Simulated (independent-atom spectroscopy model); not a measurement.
# X-ray reflectivity of TaN / SiO₂

Simulated: specular X-ray reflectivity by Parratt recursion with Névot-Croce roughness and Henke factors; no beam divergence or background; θ is the grazing angle of incidence, not 2θ. Photon energy 17479.3 eV; layers from the top.

```csv
layer,density (g/cm³),thickness (nm),roughness of its top (nm)
TaN,13.17,7.5,0.19
SiO₂,2.2,substrate,0.83
```

```tsv
θ (°)	log₁₀ R
0.1	-0.04
0.15	-0.11
0.2	-0.25
0.25	-0.59
0.3	-1.35
0.35	-2.48
0.4	-2.07
0.45	-2.07
0.5	-2.39
0.55	-2.92
0.6	-3.18
0.65	-3.08
0.7	-3.11
0.75	-3.31
0.8	-3.56
0.85	-3.71
0.9	-3.76
0.95	-3.82
1	-3.94
1.05	-4.07
1.1	-4.18
1.15	-4.27
1.2	-4.35
1.25	-4.44
1.3	-4.53
1.35	-4.62
1.4	-4.71
1.45	-4.79
1.5	-4.87
1.55	-4.95
1.6	-5.03
1.65	-5.11
1.7	-5.18
1.75	-5.26
1.8	-5.34
1.85	-5.41
1.9	-5.49
1.95	-5.56
2	-5.64
2.05	-5.71
2.1	-5.78
2.15	-5.85
2.2	-5.93
2.25	-6.00
2.3	-6.07
2.35	-6.14
2.4	-6.22
2.45	-6.29
2.5	-6.36
2.55	-6.43
```

The reflectivity stays below one half from 0.25° on. Away from its ends the grid shows 2 minima deeper than 0.02 in log₁₀ R, and log₁₀ R is -6.4 at 2.55°.
